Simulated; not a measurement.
A run. Input:

Input:
```yaml
crystal:
  lattice:
    - [5.4511315166, 0.0, 0.0]
    - [-2.7255657583, 4.7208183728, 0.0]
    - [0.0, 0.0, 4.3554471107]
  atoms:
    - { symbol: Sr, position: [0.0, 0.0, 0.0] }
    - { symbol: Pt, position: [0.5, 0.5, 0.5] }
    - { symbol: Pt, position: [0.0, 0.5, 0.5] }
    - { symbol: Pt, position: [0.5, 0.0, 0.5] }
    - { symbol: Pt, position: [0.6666666667, 0.3333333333, 0.0] }
    - { symbol: Pt, position: [0.3333333333, 0.6666666667, 0.0] }
kpoints:
  mp_grid: { grid: [9, 9, 10] }
  band_path:
    path:
      - [[0.0, 0.0, 0.0], [0.5, 0.0, 0.0], [0.3333333333, 0.3333333333, 0.0], [0.0, 0.0, 0.0], [0.0, 0.0, 0.5], [0.5, 0.0, 0.5], [0.3333333333, 0.3333333333, 0.5], [0.0, 0.0, 0.5]]  # Γ-M-K-Γ-A-L-H-A
      - [[0.5, 0.0, 0.5], [0.5, 0.0, 0.0]]  # L-M
      - [[0.3333333333, 0.3333333333, 0.5], [0.3333333333, 0.3333333333, 0.0]]  # H-K
    npoints: 12
hamiltonian:
  xc: r2scan
  pseudopotentials: { kind: paw }
scf:
  n_extra_bands: 12
  convergence: { dr2_threshold: 0.0000000001 }
  occupations: { method: gaussian, width: 0.1 }
checkpoint: { write: metal.run }
output:
  forces: true
  stress: true
  eigenvalues: true
  cutoff_correction: 700 eV
  dos:
    e_range: [-15.0, 12.0]
    de: 0.05
    nscf_kmesh: { grid: [13, 13, 14] }
    projected: { site_lists: { cell: [Pt, Sr] } }
```

Output (shortened):

```
Pseudopotential: Sr, paw, valence charge 10
Pseudopotential: Pt, paw, valence charge 18
Functional definition: r2SCAN
Crystal: 6 atoms, lattice volume = 112.082 Å³
Basis set: ecut = 500 eV, 2835 PW (Γ), exchange–correlation on 160×160×128 points (64 copies of the dense FFT grid, shifted against one another)
Bands: 62, of which v1, the nominal top of the filled ones, is band 50 counted from 1 (49 counted from 0)
Symmetry: 24 space group operations
Space group: P6/mmm (ITA 191), of the structure as read, at distance tolerance 4.8e-5 Å
k-points: 72 of 810
SCF iter   1: F=—  HF=-66242.626379 eV  |F-HF|=—  |Δ(HF+E_count)|=         —  Δρ=1.46e-2  dr2=3.11e-1  dr2_τ=1.03e-1  ethr=1.77e-3  ⟨swp⟩=6.7  Hψ=18148  notcnv=0  defer=90
preconditioner: auto → LDOS
SCF iter   2: F=—  HF=-66242.800128 eV  |F-HF|=—  |Δ(HF+E_count)|=   1.74e-1  Δρ=1.77e-2  dr2=4.56e-1  dr2_τ=5.83e-2  ethr=3.11e-4  ⟨swp⟩=2.6  Hψ=8538  notcnv=0  defer=399
SCF iter   3: F=—  HF=-66242.682507 eV  |F-HF|=—  |Δ(HF+E_count)|=   1.18e-1  Δρ=3.09e-3  dr2=1.17e-2  dr2_τ=3.48e-4  ethr=3.11e-4  ⟨swp⟩=2.0  Hψ=6308  notcnv=0  defer=399
SCF iter   4: F=—  HF=-66242.680597 eV  |F-HF|=—  |Δ(HF+E_count)|=   1.91e-3  Δρ=2.89e-4  dr2=6.95e-5  dr2_τ=3.63e-5  ethr=1.17e-5  ⟨swp⟩=2.7  Hψ=7503  notcnv=0  defer=399
SCF iter   5: F=—  HF=-66242.680600 eV  |F-HF|=—  |Δ(HF+E_count)|=   2.64e-6  Δρ=6.45e-5  dr2=2.34e-6  dr2_τ=9.25e-7  ethr=6.95e-8  ⟨swp⟩=2.0  Hψ=6543  notcnv=0  defer=399
SCF iter   6: F=—  HF=-66242.680602 eV  |F-HF|=—  |Δ(HF+E_count)|=   1.99e-6  Δρ=1.52e-5  dr2=2.27e-7  dr2_τ=8.91e-8  ethr=2.34e-9  ⟨swp⟩=2.0  Hψ=6978  notcnv=0  defer=399
SCF iter   7: F=—  HF=-66242.680602 eV  |F-HF|=—  |Δ(HF+E_count)|=   6.72e-9  Δρ=3.93e-6  dr2=1.71e-8  dr2_τ=3.99e-9  ethr=2.27e-10  ⟨swp⟩=2.0  Hψ=6224  notcnv=0  defer=399
SCF iter   8: F=—  HF=-66242.680602 eV  |F-HF|=—  |Δ(HF+E_count)|=  7.13e-10  Δρ=5.62e-7  dr2=1.91e-10  dr2_τ=3.79e-11  ethr=1.71e-11  ⟨swp⟩=2.0  Hψ=5937  notcnv=0  defer=399
SCF iter   9: F=-66242.680602 eV  HF=-66242.680602 eV  |F-HF|=0.00e0  |Δ(HF+E_count)|=  3.06e-10  Δρ=1.12e-7  dr2=1.14e-11  dr2_τ=4.05e-12  ethr=1.00e-12  ⟨swp⟩=11.7  Hψ=21969  notcnv=0
SCF 1 converged in 9 iterations: F = -66242.680602 eV  dr2 = 1.14e-11
NSCF: frozen V_eff on 111 k-points
NSCF: frozen V_eff on 168 k-points
SCF converged after 9 iterations
Free energy (F): -66242.680602 eV
Harris-Foulkes:  -66242.680602 eV  (|F-HF|=0.00e0)
Internal energy: -66242.666717 eV  (E = F + TS)
E sigma→0 (E₀):  -66242.673659 eV
Entropy (-TS):   -0.013885 eV (-2.314 meV/atom)
Estimated correction to a cutoff of 700 eV: -0.009959 eV
Fermi energy:    17.603005 eV
--- Per-component energies (eV) ---
  E_band       = -1208.506695
  E_kinetic    = 3440.010932
  E_local      = -11022.176138  (includes V_loc(G=0)·N_el)
  E_nonlocal   = 1209.689835
  E_hartree    = 4224.685149
  E_xc         = -1417.062352
  E_vxc        = -1870.732406  (∫ρ·V_xc dr)
  E_paw        = -50115.903295  (= ΣΔE_a)
  E_vpaw       = -1533.148467  (= ΣTr[D̂ρ^β])
  E_aug_tail   = 0.000734  (compensation charges beyond the density's cutoff)
  E_vtau       = 118.478306  (kinetic-family band-sum trace: ∫τ·v_τ [+ j·A + Jᵃ·Aᵃ] dr)
  E_ewald      = -12560.608073
  E_core_change = -1.303509  (= ΣΔE_core)
  E_smearing   = -0.013885  (= −TS)
  E_closure    = 0.000000  (closes the sum)
  Σ components = -66242.680602   (vs F -66242.680602, Δ=0.00e0)
  [band-id]    e_kinetic+e_local+e_nonlocal+2·e_hartree+e_vxc+e_vpaw+e_augmentation_tail+e_vtau = -1208.506906   (vs E_band -1208.506695, Δ=-2.12e-4)
--- Forces (eV/Å), atoms counted from 1 ---
  atom   1  Sr     0.00000000     0.00000000     0.00000000
  atom   2  Pt     0.00000000     0.00000000     0.00000000
  atom   3  Pt     0.00000000     0.00000000     0.00000000
  atom   4  Pt     0.00000000     0.00000000     0.00000000
  atom   5  Pt     0.00000000     0.00000000     0.00000000
  atom   6  Pt     0.00000000     0.00000000     0.00000000
  max |Σ_I F_I| component: 2.31e-18 eV/Å
--- Stress (GPa, compression-positive) ---
       -0.019103       0.000000       0.000000
        0.000000      -0.019103       0.000000
        0.000000       0.000000       0.001024
  P = ⅓ Tr σ = -0.0124 GPa (-0.124 kbar)
--- Band table (eV; the first three rows and the last of 72) ---
  k-point 0: bands = ["-82.8199", "-82.7938", "-82.7938", "-82.4007", "-82.3995", "-36.8424", "-36.6776", "-36.5275", "-36.5275", "-36.4195", "-36.4195", "-36.2891", "-36.2143", "-36.2143", "-36.1068", "-36.0785", "-35.9402", "-35.9402", "-35.8814", …
  k-point 1: bands = ["-82.8197", "-82.7938", "-82.7938", "-82.4008", "-82.3995", "-36.8519", "-36.6645", "-36.5262", "-36.5262", "-36.4250", "-36.4250", "-36.2790", "-36.2143", "-36.2143", "-36.1068", "-36.0924", "-35.9344", "-35.9344", "-35.8829", …
  k-point 2: bands = ["-82.8194", "-82.7938", "-82.7938", "-82.4012", "-82.3995", "-36.8754", "-36.6270", "-36.5227", "-36.5227", "-36.4389", "-36.4389", "-36.2541", "-36.2143", "-36.2143", "-36.1321", "-36.1068", "-35.9199", "-35.9199", "-35.8867", …
  k-point 71: bands = ["-82.8062", "-82.8062", "-82.7938", "-82.4008", "-82.4008", "-36.7273", "-36.7273", "-36.4725", "-36.4691", "-36.4691", "-36.4664", "-36.2627", "-36.2317", "-36.2317", "-36.1720", "-36.1720", "-35.8929", "-35.8919", "-35.8919", …
```

Cost: roughly 3.0 core-minutes on shared cores.

The workflow started from a Materials Project entry (that database holds measured and hypothetical structures alike); the Crystallography Open Database files this formula in space group No. 191, but the cells were not matched. Its standing as an ambient phase is unchecked. The cell was relaxed with r²SCAN under the symmetry of its start; its stability against distortions is not shown here. The run is not spin-polarised. Scalar-relativistic: spin–orbit coupling is off unless named, which matters more the heavier the elements.

Potentials: the later of the program's two PAW sets.

The program is a plane-wave DFT code.
